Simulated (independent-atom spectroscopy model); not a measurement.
Simulated: specular X-ray reflectivity by Parratt recursion with Névot-Croce roughness and Henke factors; no beam divergence or background; θ is the grazing angle of incidence, not 2θ. Photon energy 8047.8 eV (λ = 1.5406 Å).

**Question.** A film of InP lies on SiO₂ (density 2.2 g/cm³, roughness 0.73 nm). What thickness, density and surface roughness give this curve?

| θ (°) | log₁₀ R |
| --- | --- |
| 0.07 | -0.02 |
| 0.09 | -0.02 |
| 0.11 | -0.03 |
| 0.13 | -0.04 |
| 0.15 | -0.04 |
| 0.17 | -0.05 |
| 0.19 | -0.06 |
| 0.21 | -0.07 |
| 0.23 | -0.09 |
| 0.25 | -0.11 |
| 0.27 | -0.15 |
| 0.29 | -0.25 |
| 0.31 | -0.55 |
| 0.33 | -0.82 |
| 0.35 | -1.00 |
| 0.37 | -1.15 |
| 0.39 | -1.48 |
| 0.41 | -1.33 |
| 0.43 | -1.66 |
| 0.45 | -1.81 |
| 0.47 | -1.63 |
| 0.49 | -1.94 |
| 0.51 | -2.18 |
| 0.53 | -1.92 |
| 0.55 | -2.07 |
| 0.57 | -2.51 |
| 0.59 | -2.25 |
| 0.61 | -2.19 |
| 0.63 | -2.56 |
| 0.65 | -2.69 |
| 0.67 | -2.41 |
| 0.69 | -2.52 |
| 0.71 | -2.96 |
| 0.73 | -2.78 |
| 0.75 | -2.61 |
| 0.77 | -2.85 |
| 0.79 | -3.21 |
| 0.81 | -2.90 |
| 0.83 | -2.83 |
| 0.85 | -3.15 |
| 0.87 | -3.36 |
| 0.89 | -3.04 |
| 0.91 | -3.05 |
| 0.93 | -3.42 |
| 0.95 | -3.48 |
| 0.97 | -3.20 |
| 0.99 | -3.26 |
| 1.01 | -3.65 |
| 1.03 | -3.60 |
| 1.05 | -3.36 |
| 1.07 | -3.47 |
| 1.09 | -3.85 |
| 1.11 | -3.72 |
| 1.13 | -3.52 |
| 1.15 | -3.66 |
| 1.17 | -4.01 |
| 1.19 | -3.85 |
| 1.21 | -3.68 |
| 1.23 | -3.84 |
| 1.25 | -4.16 |

**Answer.** The curve was made with thickness 54.5 nm, density 4.78 g/cm³ and roughness 0.45 nm. In a fit the fringe spacing fixes the thickness, the fringe contrast, and the critical angle where the film's is the higher one, the density, and the decay at high angle the roughness. Three successive clear minima on this grid, from 1.01° to 1.17°, give λ/(2Δsin θ) ≈ 55 nm without a refraction correction.
